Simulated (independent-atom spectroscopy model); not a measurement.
**X-ray reflectivity of Ni / AlAs / TiO₂ / SiO₂**

Simulated: specular X-ray reflectivity by Parratt recursion with Névot-Croce roughness and Henke factors; no beam divergence or background; θ is the grazing angle of incidence, not 2θ. Photon energy 8047.8 eV; layers from the top.

| layer | density (g/cm³) | thickness (nm) | roughness of its top (nm) |
| --- | --- | --- | --- |
| Ni | 8.37 | 6.05 | 0.5 |
| AlAs | 3.52 | 38.6 | 0.2 |
| TiO₂ | 3.95 | 7.69 | 0.69 |
| SiO₂ | 2.2 | substrate | 0.86 |

```
θ (°)  log₁₀ R
 0.07     0.00
 0.09     0.00
 0.11    -0.01
 0.13    -0.01
 0.15    -0.01
 0.17    -0.01
 0.19    -0.01
 0.21    -0.01
 0.23    -0.02
 0.25    -0.03
 0.27    -0.16
 0.29    -0.12
 0.31    -0.33
 0.33    -0.22
 0.35    -0.33
 0.37    -0.52
 0.39    -0.42
 0.41    -0.49
 0.43    -0.72
 0.45    -0.74
 0.47    -0.71
 0.49    -0.86
 0.51    -1.06
 0.53    -1.07
 0.55    -1.11
 0.57    -1.28
 0.59    -1.44
 0.61    -1.49
 0.63    -1.60
 0.65    -1.81
 0.67    -1.94
 0.69    -2.00
 0.71    -2.21
 0.73    -2.59
 0.75    -2.68
 0.77    -2.67
 0.79    -3.05
 0.81    -4.02
 0.83    -3.24
 0.85    -3.11
```

The reflectivity stays below one half from 0.35° on. Away from its ends the grid shows 5 minima deeper than 0.02 in log₁₀ R, and log₁₀ R is -3.1 at 0.85°.
